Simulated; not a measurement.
Consider the following.

AlNi3B:
```cif
data_AlBNi3
_chemical_formula_sum 'Al1 Ni3 B1'
_space_group_name_H-M_alt 'P 1'
_space_group_IT_number 1
_cell_length_a 3.77059
_cell_length_b 3.77059
_cell_length_c 3.77059
_cell_angle_alpha 90.000
_cell_angle_beta 90.000
_cell_angle_gamma 90.000
loop_
_space_group_symop_operation_xyz
  'x, y, z'
loop_
_atom_site_label
_atom_site_type_symbol
_atom_site_fract_x
_atom_site_fract_y
_atom_site_fract_z
_atom_site_occupancy
Al1 Al 0.00000 0.00000 0.00000 1
Ni1 Ni 0.00000 0.50000 0.50000 1
Ni2 Ni 0.50000 0.00000 0.50000 1
Ni3 Ni 0.50000 0.50000 0.00000 1
B1 B 0.50000 0.50000 0.50000 1
```

This is the r²SCAN-relaxed structure.

All from DFT-r²SCAN with PAW potentials, unless another level is named. Predict the electronic character.

metallic (no gap).

And the formation energy from the elements (no fitted shifts)?

-0.30 eV/atom.

Next, the density of states at the Fermi level?

0.45 states/eV per atom (mean over ±0.08 eV).

Space group Pm-3m (anti-perovskite). The start of the workflow was typed in or built on a structure type; neither database checked (COD, Materials Project) lists it. Its standing as an ambient phase is unchecked. Symmetry was held in the r²SCAN relaxation; its stability against distortions is not shown here. The workflow began spin-polarised and lost its moments. The references are the lowest solids computed at this level, not always the standard phases.

Potentials: the earlier of the program's two PAW sets. The files were generated under PBE; for other functionals the program regenerates the frozen cores, and for LDA and PBEsol the local potential too.
